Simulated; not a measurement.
MgSe:
```yaml
crystal:
  lattice:
    - [4.22257, 0.00000, 0.00000]
    - [-2.11128, 3.65685, 0.00000]
    - [0.00000, 0.00000, 6.81586]
  atoms:
    - { symbol: Mg, position: [0.66667, 0.33333, 0.49819] }
    - { symbol: Mg, position: [0.33333, 0.66667, 0.99819] }
    - { symbol: Se, position: [0.66667, 0.33333, 0.87681] }
    - { symbol: Se, position: [0.33333, 0.66667, 0.37681] }
```

Relaxed with r²SCAN. Special points in fractions of this cell's reciprocal vectors: Γ (0.000, 0.000, 0.000); M (0.500, 0.000, 0.000); K (0.333, 0.333, 0.000); A (0.000, 0.000, 0.500); L (0.500, 0.000, 0.500); H (0.333, 0.333, 0.500).

List the band energies nearest the valence-band maximum at these points for r²SCAN (plane waves, PAW).

In eV from the valence-band maximum; about four levels below and three above (degenerate sets whole), none deeper than 8.9 eV; points with the same levels are listed once.

```json
[
 {"k": "Γ", "below": "-0.51 -0.51 -0.07 -0.07 0.00", "above": "3.35 4.62 7.43 7.43"},
 {"k": "M", "below": "-1.92 -1.22 -0.94 -0.44", "above": "4.73 5.23 5.74"},
 {"k": "K", "below": "-2.35 -2.35 -1.37 -1.37 -1.37", "above": "4.82 7.32 7.58 7.58"},
 {"k": "A", "below": "-0.30 -0.30 -0.30 -0.30", "above": "4.86 4.86 7.62 7.62 7.62 7.62"},
 {"k": "L", "below": "-0.87 -0.87 -0.84 -0.84", "above": "4.60 4.60 6.22 6.22"},
 {"k": "H", "below": "-1.98 -1.98 -0.56 -0.56", "above": "5.68 5.68 6.46 6.46"}
]
```

Space group P6_3mc (wurtzite). The workflow started from a Materials Project entry (that database holds measured and hypothetical structures alike); the Crystallography Open Database copy checked does not list it. COD files the formula under space group No. 225, so this cell is another polymorph or a model. Whether it is the stable phase at ambient conditions was not checked. The cell was relaxed with r²SCAN under the symmetry of its start; its stability against distortions is not shown here. Spin–orbit coupling is left out wherever it is not named.

Potentials: the earlier of the program's two PAW sets.
